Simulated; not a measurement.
Ti:
```cif
data_Ti3
_chemical_formula_sum 'Ti3'
_space_group_name_H-M_alt 'P6/mmm'
_space_group_IT_number 191
_space_group_name_Hall '-P 6 2'
_cell_length_a 4.45100
_cell_length_b 4.45100
_cell_length_c 2.77045
_cell_angle_alpha 90.000
_cell_angle_beta 90.000
_cell_angle_gamma 120.000
loop_
_atom_site_label
_atom_site_type_symbol
_atom_site_symmetry_multiplicity
_atom_site_Wyckoff_symbol
_atom_site_fract_x
_atom_site_fract_y
_atom_site_fract_z
_atom_site_occupancy
Ti1 Ti 1 a 0.00000 0.00000 0.00000 1
Ti2 Ti 2 d 0.33333 0.66667 0.50000 1
```

Relaxed with LDA.

### Question
Decompose the optical modes at the zone centre into irreducible representations, and say which are infrared and Raman allowed.

### Answer
Point group 6/mmm: Γ_opt = A2u + B1g + E1u + E2g. Infrared: A2u, E1u. Raman: E2g.

### Question
Assign frequencies (DFPT, LDA in a plane-wave PAW code).

### Answer
B1g 132, E1u 175, E2g 187, A2u 223 cm⁻¹.

Subscripts of B labels follow the axes of the standard setting.

This is a known high-pressure phase of the composition, computed here at zero pressure and temperature. The LDA relaxation kept the symmetry of its start; its stability against distortions is not shown here. No spin polarisation was allowed. As this level gives no gap, phonon frequencies hold no LO–TO term and depend on the k-mesh and smearing (Fermi–Dirac, 0.1 eV here).

Potentials: the earlier of the program's two PAW sets. The files were generated under PBE; for other functionals the program regenerates the frozen cores, and for LDA and PBEsol the local potential too.
